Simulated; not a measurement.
LaSe (rock salt), conventional cell a = 6.107 Å, b = 6.107 Å, c = 6.107 Å, α = 90.00°, β = 90.00°, γ = 90.00°. The calculation uses the primitive cell of 2 atoms, to which meshes and values per cell refer.

This relaxed cell (volume V₀) is scaled evenly in all directions, its shape held. Symmetry pins the atoms to their sites.

All values below come from r2SCAN (plane waves to 500 eV, PAW, scalar-relativistic). k mesh 13×13×13 (Γ-centred), Fermi-Dirac smearing 0.05 eV. E stands for the smeared free energy. Compression counts positive. LaSe is run without spin polarisation. LaSe was relaxed with its symmetry unable to fall. ΔE is measured from the relaxed starting cell.

```json
[
 {"V/V₀": "0.840", "ΔE (meV/atom)": "226", "P (GPa)": "18.6"},
 {"V/V₀": "0.880", "ΔE (meV/atom)": "117", "P (GPa)": "12.3"},
 {"V/V₀": "0.920", "ΔE (meV/atom)": "48", "P (GPa)": "7.3"},
 {"V/V₀": "0.960", "ΔE (meV/atom)": "11", "P (GPa)": "3.2"},
 {"V/V₀": "1.000", "ΔE (meV/atom)": "0", "P (GPa)": "0.0"},
 {"V/V₀": "1.040", "ΔE (meV/atom)": "10", "P (GPa)": "-2.6"},
 {"V/V₀": "1.080", "ΔE (meV/atom)": "36", "P (GPa)": "-4.7"},
 {"V/V₀": "1.120", "ΔE (meV/atom)": "75", "P (GPa)": "-6.4"},
 {"V/V₀": "1.160", "ΔE (meV/atom)": "125", "P (GPa)": "-7.7"}
]
```

What the scan shows:

```
Property                                                   Value
-------------------------------------------------  -------------
Pressure at the smallest volume                         18.6 GPa
Energy cost of the largest compression              226 meV/atom
Energy cost of the largest expansion                125 meV/atom
Bulk modulus B₀ (third-order Birch-Murnaghan fit)       72.3 GPa
Pressure derivative B₀′ (fit)                                4.5
Equilibrium volume of the fit                      28.47 Å³/atom
Pressure for 5 % compression (fit)                       4.2 GPa
```

(Under strain, the slope of the energy per volume gives the stress and its curvature an elastic modulus.)
